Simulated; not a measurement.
WO₃:
```
CELL_PARAMETERS angstrom
      3.82616     0.00000     0.00000
      0.00000     3.82616     0.00000
      0.00000     0.00000     3.82616
ATOMIC_POSITIONS crystal
  W  0.00000 0.00000 0.00000
  O  0.50000 0.00000 0.00000
  O  0.00000 0.00000 0.50000
  O  0.00000 0.50000 0.00000
```

Relaxed with PBE.

Question: Give the Bader charges and basin volumes of the independent atoms, plane-wave PAW PBE.

Answer: 

```tsv
atom	Bader charge (e)	Bader volume (Å³)
W1	+3.11	9.1
O2	-1.04	14.9
```

Space group Pm-3m (ReO3 type). The cell is a constructed one: a structure type filled with these elements; the Crystallography Open Database copy checked does not list it. COD files the formula under space group No. 2, 14, 62, 129, 130, 191. Its standing as an ambient phase is unchecked. The PBE relaxation kept the symmetry of its start. At this level the phase is dynamically unstable (imaginary phonons). The run is not spin-polarised. No Hubbard U is applied. Spin–orbit coupling is left out wherever it is not named.

Potentials: the later of the program's two PAW sets.
